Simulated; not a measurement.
How far is this Hf3Co from the hull?

All numbers below come from an electronic-structure code, DFT PBE, scalar-relativistic, plane waves, PAW. All cells share a 420 eV cutoff and Γ-centred k meshes spaced at most about 0.3 Å⁻¹ (about 0.25 or finer for metals, 2π included). Spin is collinear in cells that carry moments; the others ran without spin or lost their moments.

Formation energies are uncorrected and refer to the elements' standard structures at the same level.

Temperature and zero-point effects are left out. These runs have no spin–orbit coupling, which can matter for Hf. Another magnetic order may lie lower.

The competitors are the elements and 4 reference phases of this chemical system (from databases or known types: Hf6Co23, HfCo, HfCo2, HfCo3), relaxed at the same level; other known phases may be missing.

The candidate was reached from: Ti3Ir type (Pm-3n).

```
Hf Co
1.0
     5.32321    0.00000    0.00000
     0.00000    5.32321    0.00000
     0.00000    0.00000    5.32321
Hf Co
6 2
Cartesian
  2.6616 1.3308 0.0000
  2.6616 3.9924 0.0000
  1.3308 0.0000 2.6616
  3.9924 0.0000 2.6616
  0.0000 2.6616 1.3308
  0.0000 2.6616 3.9924
  2.6616 2.6616 2.6616
  0.0000 0.0000 0.0000
```

**Question.** Is it stable, and against what?

**Answer.** Not stable. Its formation energy is 0.057 eV/atom. The lowest competing mixture at this composition is this:

```tsv
phase	space group	source	share of atoms	ΔE_f (eV/atom)
Hf	-	element	0.5000	-0.0012
HfCo	Pm-3m (No. 221)	COD	0.5000	-0.384
```

The lowest database cell of Hf (-0.0012) lies slightly below the reference, hence the non-zero entry.

The mixture lies at -0.193 eV/atom, and the candidate lies 0.25 eV/atom above it. The candidate matches no cell in the subsets of the Crystallography Open Database and the Materials Project at hand. The margin is far too high for a likely synthesis. It has the A15 type.
